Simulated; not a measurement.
Formation energy of CsCl-type RaHg

Level of theory: DFT, PBEsol, scalar-relativistic, no spin polarisation; plane waves to 600 eV with PAW datasets, Γ-centred 8×8×8 mesh, 0.05 eV Gaussian smearing; PAW files: the program's generated set soft_2.

The start was a prototype's sites filled with these elements, not a measured cell.

Symmetry: Pm-3m, No. 221, cubic system. Conventional cell: a = 4.206 Å, b = 4.206 Å, c = 4.206 Å, α = 90.00°, β = 90.00°, γ = 90.00°. Around Ra (site symmetry m-3m) lie 8 Hg at 3.64 Å. Hg (site symmetry m-3m) has 8 Ra at 3.64 Å as nearest neighbours. (Neighbours are counted to 15 % beyond the shortest distance.)

The elements were computed in their standard states with the same datasets, cutoff and functional (metals past bismuth relaxed, though not below 94.5 % of their measured volumes, the rest of the way estimated from pressure and bulk modulus). Total energies depend on the potentials used, so only differences within one code and one set of settings carry meaning.

Energy of the relaxed cell (2 atoms, smearing extrapolated to zero): -28854.351 eV. Elements, in eV/atom: Ra -15185.392, Hg -13668.017.

Problem. What is the formation energy?

Solution. [-28854.351 − (1 × -15185.392 + 1 × -13668.017)] / 2 = -0.47 eV/atom, or -45 kJ per mole of atoms.

The value is for 0 K, without zero-point energy. A negative value shows stability against the elements alone, not against other compounds or structures.

The equation of state has an unusual shape (B0′ outside 2.8 to 7.5), so B0 is less sure. For elements this heavy, spin–orbit coupling would shift levels and gaps; it isn't included here.

Run times: 5 of the runs behind this (PBEsol single point; inputs of 2 atoms) took 2.5 to 7.3 s of wall time each (median 2.8 s), on 4 threads (processor not recorded). The program was a development build.
